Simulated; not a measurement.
SiGe in space group I-4m2 (No. 119; Pearson symbol tI20) under volume change, r²SCAN (plane waves, PAW), shape and atoms relaxed at each volume.

```tsv
V (Å³/atom)	E − E(relaxed) (meV/atom)	P (GPa)	gap on the k-mesh (eV)
19.468	54.2	9.82	0.36
20.110	22.8	6.00	0.42
20.752	(withheld)	(withheld)	(withheld)
21.394	0.0	0.00	0.53
22.036	(withheld)	(withheld)	(withheld)
22.678	18.2	-4.30	0.61
23.319	38.9	-5.97	0.63
```

### Question
Complete the blanks.

### Answer

- 22.036, E − E(relaxed) (meV/atom): 4.8
- 22.036, P (GPa): -2.33
- 22.036, gap on the k-mesh (eV): 0.57
- 20.752, E − E(relaxed) (meV/atom): 5.4
- 20.752, P (GPa): 2.76
- 20.752, gap on the k-mesh (eV): 0.47

### Question
What does a third-order Birch–Murnaghan fit give for V₀, B₀ and B′?

### Answer
V₀ = 21.40 Å³/atom, B₀ = 84.2 GPa, B′ = 4.5.

### Question
How does the gap respond to pressure near equilibrium?

### Answer
dE_g/d ln V ≈ 1.5 eV, so dE_g/dP = −(dE_g/d ln V)/B₀ ≈ -18 meV/GPa (for the gap sampled on this mesh).

The start of the workflow was typed in or built on a structure type; neither database checked (COD, Materials Project) lists it. Its standing as an ambient phase is unchecked. Symmetry was held in the r²SCAN relaxation; whether a distortion lowers the energy is not shown. Spin–orbit coupling is left out wherever it is not named.

Potentials: the earlier of the program's two PAW sets. The files were generated under PBE; for other functionals the program regenerates the frozen cores, and for LDA and PBEsol the local potential too.
